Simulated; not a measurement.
TaAs2 (C2/m), relaxed with PBEsol (plane waves, PAW): a = 9.331 Å, b = 3.370 Å, c = 7.747 Å, α = γ = 90.00°, β = 119.66°.

| Quantity | Value |
|---|---|
| ΔH_f (eV/atom) | -0.53 |
| B₀ by P(V) fit (GPa) | 145 |

Problem. The same phase is relaxed and computed with LDA in the same code. What are the cell and these values now?

Solution. a = 9.268 Å, b = 3.349 Å, c = 7.693 Å, α = γ = 90.00°, β = 119.65°.

* **ΔH_f (eV/atom)**: -0.54
* **B₀ by P(V) fit (GPa)**: 151

Standing as an ambient phase not checked: TaAs2, C2/m (Ta on 4i, As on 4i, As on 4i). All cells were relaxed under the symmetry of their starts (and spin orders); stability against distortions was not tested throughout. Rows with no word on spin ran without spin polarisation. Scalar-relativistic: spin–orbit coupling is off unless named, which matters more the heavier the elements.

Potentials: the later of the program's two PAW sets.

The program is a plane-wave DFT code.

Formation energies count from the lowest solids of the elements computed at the same level, not from gases.
